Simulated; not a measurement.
RuO₂:
Space group P4₂/mnm (No. 136); a = b = 4.467 Å, c = 3.093 Å, α = β = γ = 90.00°

```tsv
atom	site	symmetry	x	y	z
Ru	2a	m.mm	0.0000	0.0000	0.0000
O	4f	m.2m	0.3061	0.3061	0.0000
```

Relaxed at zero pressure with PBEsol in a plane-wave PAW code.

Task: The volume is raised by 9 % and shape and atoms relax at that volume. What pressure results, and how do the axes share the change?

Result: -19.5 GPa; a 3.6 %, b 3.6 %, c 1.5 %; the energy rises by 61 meV/atom.

Task: Give the new structure.

Result: 
Space group P4₂/mnm (No. 136); a = 4.6287 Å, b = 4.6287 Å, c = 3.1395 Å, α = 90.00°, β = 90.00°, γ = 90.00°

| atom | site | symmetry | x | y | z |
|---|---|---|---|---|---|
| Ru | 2a | m.mm | 0.0000 | 0.0000 | 0.0000 |
| O | 4f | m.2m | 0.3066 | 0.3066 | 0.0000 |

The phase is kept; no other phase was compared at this pressure.

Space group P4_2/mnm (rutile). The PBEsol relaxation kept the symmetry of its start; of distortions, only those at the zone centre were tested. The run is not spin-polarised.

Potentials: the earlier of the program's two PAW sets. The files were generated under PBE; for other functionals the program regenerates the frozen cores, and for LDA and PBEsol the local potential too.
